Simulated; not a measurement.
According to DFT-r²SCAN with PAW potentials, BaTiO₃ in the orthorhombic phase (Amm2; Ba on 2a, Ti on 2b, O on 4e, O on 2a) relaxes to a = 3.964 Å, b = 5.716 Å, c = 5.748 Å. Ba has 12 nearest neighbours from 2.77 Å (cuboctahedral). Its formation energy from the elements is -3.38 eV/atom, with no fitted shifts.

It is gapped at this level: 2.66 eV (indirect). HSE06 on the same cell gives 3.74 eV. Gap from r²SCAN with spin–orbit coupling: 2.65 eV. Electrons at the band edge weigh 0.54, 0.91, 1.4 mₑ (principal values). The hole mass is 0.91, 1.6, 2.4 mₑ (principal values).

An equation-of-state fit gives a bulk modulus of 111 GPa. Bader charges are Ba +1.58, Ti +2.29, O -1.31 to -1.28 e.

This is a known low-temperature phase of the composition, computed here at zero pressure and temperature. The r²SCAN relaxation kept the symmetry of its start; its stability against distortions is not shown here. The run is not spin-polarised. The references are the lowest solids computed at this level, not always the standard phases (solids in place of the gases). Spin–orbit coupling is left out wherever it is not named.

Potentials: the later of the program's two PAW sets.
